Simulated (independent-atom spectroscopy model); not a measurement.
## X-ray reflectivity of Nb₂O₅ / B₄C / Be / ZrN / InP

Simulated: specular X-ray reflectivity by Parratt recursion with Névot-Croce roughness and Henke factors; no beam divergence or background; θ is the grazing angle of incidence, not 2θ. Photon energy 8047.8 eV; layers from the top.

```
layer  density (g/cm³)  thickness (nm)  roughness of its top (nm)
Nb₂O₅             4.29            8.55                       0.14
  B₄C             2.24            7.75                       0.32
   Be             1.79            48.4                       0.65
  ZrN             6.72            15.2                       0.85
  InP             4.81       substrate                       0.75
```

| θ (°) | log₁₀ R |
| --- | --- |
| 0.06 | -0.01 |
| 0.07 | -0.01 |
| 0.08 | -0.01 |
| 0.09 | -0.01 |
| 0.1 | -0.01 |
| 0.11 | -0.02 |
| 0.12 | -0.02 |
| 0.13 | -0.02 |
| 0.14 | -0.02 |
| 0.15 | -0.02 |
| 0.16 | -0.03 |
| 0.17 | -0.03 |
| 0.18 | -0.03 |
| 0.19 | -0.04 |
| 0.2 | -0.03 |
| 0.21 | -0.05 |
| 0.22 | -0.07 |
| 0.23 | -0.16 |
| 0.24 | -0.04 |
| 0.25 | -0.06 |
| 0.26 | -0.10 |
| 0.27 | -0.43 |
| 0.28 | -0.07 |
| 0.29 | -0.07 |
| 0.3 | -0.10 |
| 0.31 | -0.20 |
| 0.32 | -0.59 |
| 0.33 | -0.19 |
| 0.34 | -0.14 |
| 0.35 | -0.20 |
| 0.36 | -0.43 |
| 0.37 | -1.07 |
| 0.38 | -0.62 |
| 0.39 | -0.45 |
| 0.4 | -0.53 |
| 0.41 | -0.85 |
| 0.42 | -1.78 |
| 0.43 | -2.03 |
| 0.44 | -1.34 |
| 0.45 | -1.19 |
| 0.46 | -1.18 |
| 0.47 | -1.26 |
| 0.48 | -1.49 |
| 0.49 | -2.14 |
| 0.5 | -3.00 |
| 0.51 | -1.74 |
| 0.52 | -1.42 |
| 0.53 | -1.40 |
| 0.54 | -1.62 |
| 0.55 | -2.11 |
| 0.56 | -2.29 |
| 0.57 | -1.92 |
| 0.58 | -1.79 |
| 0.59 | -1.91 |
| 0.6 | -2.30 |
| 0.61 | -2.75 |
| 0.62 | -2.42 |
| 0.63 | -2.17 |
| 0.64 | -2.17 |
| 0.65 | -2.37 |

The reflectivity stays below one half from 0.36° on. Away from its ends the grid shows 8 minima deeper than 0.02 in log₁₀ R, and log₁₀ R is -2.4 at 0.65°.
